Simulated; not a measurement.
CmPt3 in the BiF3-type structure

Level of theory: DFT, PBEsol, scalar-relativistic, collinear spin; plane waves to 420 eV with PAW datasets, 8×8×8 k-mesh, Gaussian smearing of 0.05 eV. The datasets are the program's generated set soft_2.

```xyz
4
Lattice="0.0000 3.2861 3.2861 3.2861 0.0000 3.2861 3.2861 3.2861 0.0000" Properties=species:S:1:pos:R:3 pbc="T T T"
Cm    0.0000    0.0000    0.0000
Pt    3.2861    3.2861    3.2861
Pt    1.6430    1.6430    1.6430
Pt    4.9291    4.9291    4.9291
```

The cell came from substitution into a structure type; no database entry of this phase was matched, which doesn't show that none exists.

Magnetic state: ferromagnetic, site spin moments Cm 6.46 μB.

Cell and atoms are those of this level's equilibrium.

Path: Γ–X–U | K–Γ–L–W–X, with Γ = (0.000, 0.000, 0.000), X = (0.500, 0.000, 0.500), U = (0.625, 0.250, 0.625), K = (0.375, 0.375, 0.750), L = (0.500, 0.500, 0.500), W = (0.500, 0.250, 0.750) in reciprocal vectors of the calculation's cell.

Is it a metal or an insulator, and if it has a gap, where are the band edges on this path?

A metal: bands cross the Fermi level.

Levels between -6 and 6 eV from the Fermi level at the path's named points:
| point | spin | below E_F (eV) | above E_F (eV) |
| --- | --- | --- | --- |
| Γ | up | -5.47 -5.47 -3.66 -3.66 -3.66 -3.37 -3.37 -3.37 -2.33 -2.31 -2.31 -2.31 -1.99 -1.99 -1.99 -1.92 -1.92 -1.92 -1.10 -1.10 -1.01 -1.01 | 2.98 2.98 2.98 3.98 |
| Γ | down | -5.37 -5.37 -3.66 -3.66 -3.66 -3.24 -3.24 -3.24 -2.16 -2.16 -2.16 -1.10 -1.10 -1.01 -1.01 | 0.51 1.46 1.46 1.46 1.78 1.78 1.78 3.38 3.38 3.38 4.88 |
| X | up | -5.89 -4.46 -4.36 -4.33 -4.26 -4.26 -3.30 -3.30 -2.94 -2.89 -2.12 -2.01 -2.01 -1.48 -1.33 -1.27 -1.27 -1.19 -1.19 -1.07 -0.82 -0.52 -0.05 | 1.26 1.83 1.83 4.84 5.37 5.37 |
| X | down | -5.91 -5.81 -4.27 -4.24 -4.24 -4.10 -4.07 -2.88 -2.88 -2.81 -2.24 -1.49 -1.17 -1.17 -1.07 -0.45 -0.44 | 1.20 1.20 1.54 1.96 1.97 1.97 2.02 2.17 2.74 2.74 5.83 |
| U and K | up | -5.89 -5.56 -4.61 -4.55 -4.44 -3.98 -3.88 -3.53 -3.04 -2.89 -2.84 -2.40 -2.17 -2.03 -1.86 -1.71 -1.60 -1.50 -1.20 -1.13 -0.99 -0.68 -0.47 -0.12 | 0.53 1.95 2.71 5.07 5.16 6.00 |
| U and K | down | -5.77 -5.45 -4.42 -4.37 -4.31 -3.85 -3.74 -3.31 -2.74 -2.56 -2.55 -1.88 -1.62 -1.08 -1.08 -0.69 -0.13 | 0.11 1.55 1.77 1.87 2.01 2.10 2.11 2.19 2.51 3.35 5.88 5.94 |
| L | up | -5.51 -5.25 -4.45 -4.40 -4.40 -3.76 -3.76 -3.51 -3.51 -3.42 -3.38 -3.38 -2.21 -2.21 -2.17 -1.91 -1.75 -1.75 -1.59 -1.02 -1.02 -0.30 -0.30 | 0.41 1.93 1.93 4.11 4.72 4.72 5.24 |
| L | down | -5.30 -5.00 -4.28 -4.26 -4.26 -3.67 -3.67 -3.39 -3.39 -3.28 -3.26 -3.26 -1.33 -1.33 -0.77 -0.77 -0.12 | 1.32 1.79 1.89 1.89 2.14 2.14 2.25 2.35 2.35 4.66 5.63 5.63 5.73 |
| W | up | -5.70 -5.31 -5.31 -4.74 -4.08 -3.85 -3.85 -3.21 -3.21 -3.01 -2.73 -2.60 -2.16 -1.88 -1.88 -1.81 -1.49 -1.49 -1.35 -1.12 -1.12 -0.62 | 0.01 0.14 0.61 0.61 4.16 4.16 5.09 5.16 |
| W | down | -5.60 -5.16 -5.16 -4.58 -4.00 -3.69 -3.69 -2.91 -2.91 -2.89 -2.52 -2.07 -1.24 -1.24 -0.74 -0.46 -0.26 | 0.43 0.43 1.96 1.98 1.98 2.05 2.05 2.13 2.18 4.80 4.80 5.96 |

Without a U the 5f levels of Cm lie too near the Fermi level, so their share of the states there, and what hangs on it, is overstated. Scalar-relativistic only: spin–orbit splittings of the heavy atoms' levels are missing. The run wasn't fully tested for a lower electronic state. Site moments are of spin, integrated over atomic spheres. Only parallel moments were tried, so the real magnetic order may be another.

A run of the calculation behind this (4 atoms in its input, 2 SCF iterations) took 18 s of wall time on 4 threads (processor not recorded). The program was a development build.
